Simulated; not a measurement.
BaS$_{2}$ in space group C2/c (No. 15; Ba on 4e, S on 8f) is relaxed with PBE in a plane-wave PAW code. What lattice parameters of the conventional cell result?

a = 9.311 Å, b = 4.808 Å, c = 9.093 Å, β = 118.0°.

Give the free coordinates with the occupied sites.

In one choice of origin and axes:

```json
[
 {"atom": "Ba", "site": "4e", "symmetry": "2", "x": "0.0000", "y": "0.1399", "z": "0.2500"},
 {"atom": "S", "site": "8f", "symmetry": "1", "x": "0.1607", "y": "0.3563", "z": "0.0207"}
]
```

Is it a metal or does it have a gap at this level?

A gap of 1.55 eV, indirect.

The workflow started from a Materials Project entry (that database holds measured and hypothetical structures alike); the Crystallography Open Database files this formula in space group No. 15, but the cells were not matched. Its standing as an ambient phase is unchecked. The cell was relaxed with PBE under the symmetry of its start; whether a distortion lowers the energy is not shown. Scalar-relativistic: spin–orbit coupling is off unless named, which matters more the heavier the elements.

Potentials: the later of the program's two PAW sets.
